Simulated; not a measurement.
FeAs₂ in space group Pnnm (No. 58; Fe on 2a, As on 4g) under volume change, the unnamed program at the r²SCAN level (PAW), shape and atoms relaxed at each volume.

```json
[
 {"V (Å³/atom)": "13.647", "E − E(relaxed) (meV/atom)": "67.1", "P (GPa)": "17.42", "gap on the k-mesh (eV)": "0.60"},
 {"V (Å³/atom)": "14.097", "E − E(relaxed) (meV/atom)": "28.1", "P (GPa)": "10.60", "gap on the k-mesh (eV)": "0.58"},
 {"V (Å³/atom)": "14.547", "E − E(relaxed) (meV/atom)": "(withheld)", "P (GPa)": "(withheld)", "gap on the k-mesh (eV)": "(withheld)"},
 {"V (Å³/atom)": "14.997", "E − E(relaxed) (meV/atom)": "0.0", "P (GPa)": "0.00", "gap on the k-mesh (eV)": "0.53"},
 {"V (Å³/atom)": "15.447", "E − E(relaxed) (meV/atom)": "(withheld)", "P (GPa)": "(withheld)", "gap on the k-mesh (eV)": "(withheld)"},
 {"V (Å³/atom)": "15.897", "E − E(relaxed) (meV/atom)": "22.4", "P (GPa)": "-7.56", "gap on the k-mesh (eV)": "0.47"},
 {"V (Å³/atom)": "16.347", "E − E(relaxed) (meV/atom)": "47.8", "P (GPa)": "-10.46", "gap on the k-mesh (eV)": "0.45"}
]
```

Q: Some entries are withheld; supply them.

A: 
- 14.547, E − E(relaxed) (meV/atom): 6.6
- 14.547, P (GPa): 4.85
- 14.547, gap on the k-mesh (eV): 0.56
- 15.447, E − E(relaxed) (meV/atom): 5.9
- 15.447, P (GPa): -4.10
- 15.447, gap on the k-mesh (eV): 0.50

Q: What does a third-order Birch–Murnaghan fit give for V₀, B₀ and B′?

A: V₀ = 15.00 Å³/atom, B₀ = 148 GPa, B′ = 4.6.

Q: How does the gap respond to pressure near equilibrium?

A: dE_g/d ln V ≈ -0.9 eV, so dE_g/dP = −(dE_g/d ln V)/B₀ ≈ 6.1 meV/GPa (for the gap sampled on this mesh).

The workflow started from a Materials Project entry (that database holds measured and hypothetical structures alike); the Crystallography Open Database files this formula in space group No. 58, but the cells were not matched. Whether it is the stable phase at ambient conditions was not checked. The cell was relaxed with r²SCAN under the symmetry of its start; its stability against distortions is not shown here. The run is not spin-polarised. Spin–orbit coupling is left out wherever it is not named.

Potentials: the later of the program's two PAW sets.
